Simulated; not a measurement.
Polymorphs of AlN, each relaxed with plane-wave PAW LDA:

A: P6_3mc, a = b = 3.078 Å, c = 9.968 Å, α = β = 90.00°, γ = 120.00°

B: zinc blende (F-43m), a = 4.342 Å, b = 4.342 Å, c = 4.342 Å, α = 90.00°, β = 90.00°, γ = 90.00°

C: P6_3/mmc, a = b = 3.276 Å, c = 4.102 Å, α = β = 90.00°, γ = 120.00°

D: rock salt (Fm-3m), a = b = c = 4.011 Å, α = β = γ = 90.00°

### Question
Order them by energy per atom at 0 K (lowest first) at the level LDA.

### Answer
A (+0 meV/atom), B (+11 meV/atom), C (+79 meV/atom), D (+86 meV/atom)

### Question
Give each one's gap.

### Answer
A 3.97 eV; B 3.25 eV; C 3.62 eV; D 4.71 eV.

None of the four is the usual ambient phase, which is wurtzite (2H); A is the 4H stacking. All cells were relaxed under the symmetry of their starts (and spin orders); stability against distortions was not tested throughout.

Energies hold the estimated change up to a 700 eV cutoff; steps of a few meV lie near the error of the meshes.

Potentials: the later of the program's two PAW sets.
